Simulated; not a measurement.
A decomposition energy, worked out: Zn4Se

Computed with an electronic-structure code, DFT PBE, scalar-relativistic, plane waves, PAW. Settings: cutoff 420 eV, Γ-centred meshes spaced at most about 0.3 Å⁻¹, and about 0.25 Å⁻¹ or finer for metals (2π included), Gaussian smearing. No spin polarisation.

Energies over the elements count from the elements' standard structures at the same level, with no fitted energy shifts.

All energies are static (0 K, no zero-point motion). The reference form of Se is held partly by dispersion forces, which this level lacks.

A trial structure of Zn4Se (reached from: SnF4 type (I4/mmm); relaxed: space group I4/mmm (No. 139), a = 5.190 Å, c = 7.741 Å) has a formation energy of 0.243 eV/atom. At its composition the lowest mixture among the elements and 2 reference phases computed alike (others may be missing) consists of these:

```csv
phase,source,ΔE_f (eV/atom)
Zn (solid),element,-0.004
ZnSe (F-43m),Materials Project,-0.713
```

The lowest database cell of Zn (-0.004) lies slightly below the reference, hence the non-zero entry.

**Question.** Write the balanced decomposition and find its energy per atom, per formula unit and per mole of formula units.

**Answer.** Balancing Zn and Se gives Zn4Se → 3 Zn + ZnSe. The left side holds 5 atoms, and the products take 3/5 (Zn) and 2/5 (ZnSe) of them. The mixture therefore lies at 3/5 × (-0.004) + 2/5 × (-0.713) = -0.288 eV/atom. The reaction energy is -0.288 − (0.243) = -0.531 eV/atom. Times 5 atoms that is -2.655 eV per Zn4Se, and times 96.485 it is -256 kJ per mole of Zn4Se. Decomposition is downhill, so the trial structure is unstable against this mixture.
